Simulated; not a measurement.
TiSnSe:
```
CELL_PARAMETERS angstrom
      3.92328     0.00000     0.00000
      0.00000     3.92328     0.00000
      0.00000     0.00000     8.03138
ATOMIC_POSITIONS crystal
  Ti 0.00000 0.50000 0.71728
  Ti 0.50000 0.00000 0.28272
  Sn 0.00000 0.00000 0.00000
  Sn 0.50000 0.50000 0.00000
  Se 0.50000 0.00000 0.61776
  Se 0.00000 0.50000 0.38224
```

This is the PBE-relaxed structure.

Task: All from PBE (plane waves, PAW), unless another level is named. Estimate the electronic character.

Result: metallic (no gap).

Task: Give the formation energy from the elements (no fitted shifts).

Result: -0.49 eV/atom.

Task: And the density of states at the Fermi level?

Result: 0.33 states/eV per atom (mean over ±0.08 eV).

Space group P4/nmm. The start of the workflow was typed in or built on a structure type; neither database checked (COD, Materials Project) lists it. Whether it is the stable phase at ambient conditions was not checked. The cell was relaxed with PBE under the symmetry of its start; its stability against distortions is not shown here. The workflow began spin-polarised and lost its moments. The references are the lowest solids computed at this level, not always the standard phases. Scalar-relativistic: spin–orbit coupling is off unless named, which matters more the heavier the elements.

Potentials: the earlier of the program's two PAW sets.
